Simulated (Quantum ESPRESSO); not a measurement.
Band energies of GeS$_{2}$ monolayer at +5 % biaxial strain

```xyz
3
Lattice="3.6332 0.0000 0.0000 0.0000 3.6332 0.0000 0.0000 0.0000 15.8000" Properties=species:S:1:pos:R:3 pbc="T T T"
S      0.0000     1.8166    -1.3727
S      1.8166     0.0000     1.3727
Ge     0.0000     0.0000     0.0000
```

norm-conserving PBEsol (Quantum ESPRESSO, 78 Ry, no spin-orbit coupling); path MΓXM; energies in eV from the valence-band maximum.

| k (1/Å) | point | band 9 | band 10 | band 11 | band 12 | band 13 | band 14 | band 15 | band 16 |
|---|---|---|---|---|---|---|---|---|---|
| 0.00 | M | -4.86 | -2.92 | -2.92 | -2.54 | -1.32 | 2.25 | 3.57 | 3.57 |
| 0.11 |  | -4.86 | -3.00 | -2.90 | -2.44 | -1.28 | 2.26 | 3.63 | 3.63 |
| 0.22 |  | -4.85 | -3.14 | -2.85 | -2.24 | -1.18 | 2.30 | 3.80 | 3.81 |
| 0.33 |  | -4.83 | -3.27 | -2.75 | -2.03 | -1.04 | 2.41 | 4.04 | 4.04 |
| 0.44 |  | -4.76 | -3.37 | -2.60 | -1.81 | -0.90 | 2.60 | 4.24 | 4.30 |
| 0.56 |  | -4.64 | -3.46 | -2.41 | -1.59 | -0.76 | 2.80 | 4.38 | 4.52 |
| 0.67 |  | -4.45 | -3.51 | -2.20 | -1.35 | -0.65 | 2.83 | 4.51 | 4.69 |
| 0.89 |  | -3.89 | -3.48 | -1.82 | -0.82 | -0.49 | 2.11 | 3.06 | 5.09 |
| 1.00 |  | -3.57 | -3.38 | -1.71 | -0.58 | -0.42 | 1.62 | 2.38 | 5.37 |
| 1.11 |  | -3.31 | -3.26 | -1.69 | -0.39 | -0.35 | 1.23 | 1.93 | 5.49 |
| 1.22 | Γ | -3.21 | -3.21 | -1.70 | -0.32 | -0.32 | 1.08 | 1.77 | 5.45 |
| 1.32 |  | -3.33 | -3.19 | -1.69 | -0.40 | -0.31 | 1.17 | 1.90 | 5.47 |
| 1.42 |  | -3.61 | -3.16 | -1.72 | -0.60 | -0.29 | 1.30 | 2.37 | 5.29 |
| 1.61 |  | -3.99 | -3.04 | -2.01 | -1.00 | -0.20 | 1.37 | 3.83 | 4.89 |
| 1.70 |  | -4.04 | -2.96 | -2.24 | -1.13 | -0.14 | 1.37 | 4.27 | 5.07 |
| 1.80 |  | -4.04 | -2.89 | -2.44 | -1.25 | -0.09 | 1.34 | 4.40 | 5.09 |
| 1.90 |  | -4.04 | -2.83 | -2.57 | -1.37 | -0.04 | 1.32 | 4.52 | 4.93 |
| 1.99 |  | -4.04 | -2.79 | -2.62 | -1.47 | -0.01 | 1.30 | 4.66 | 4.82 |
| 2.09 | X | -4.04 | -2.77 | -2.63 | -1.50 | 0.00 | 1.30 | 4.73 | 4.78 |
| 2.28 |  | -3.96 | -3.43 | -2.53 | -1.54 | -0.26 | 1.90 | 4.35 | 5.03 |
| 2.38 |  | -3.90 | -3.85 | -2.53 | -1.59 | -0.51 | 2.30 | 4.12 | 5.12 |
| 2.47 |  | -4.30 | -3.71 | -2.57 | -1.70 | -0.76 | 2.47 | 4.00 | 4.76 |
| 2.57 |  | -4.60 | -3.54 | -2.63 | -1.87 | -0.96 | 2.43 | 3.93 | 4.38 |
| 2.66 |  | -4.77 | -3.36 | -2.72 | -2.08 | -1.11 | 2.34 | 3.84 | 4.04 |
| 2.76 |  | -4.84 | -3.17 | -2.82 | -2.29 | -1.22 | 2.28 | 3.72 | 3.78 |
| 2.95 | M | -4.86 | -2.92 | -2.92 | -2.54 | -1.32 | 2.25 | 3.57 | 3.57 |

The PBEsol gap is indirect, 1.08 eV, from X to Γ; the smallest direct gap is 1.30 eV. The valence-band maximum lies 5.94 eV below the vacuum level.

Spin-orbit splittings are left out.

Geometry strained from the cell relaxed with PBEsol, atoms relaxed again.

This is a model layer cut from the bulk structure; whether it is stable on its own was not checked.
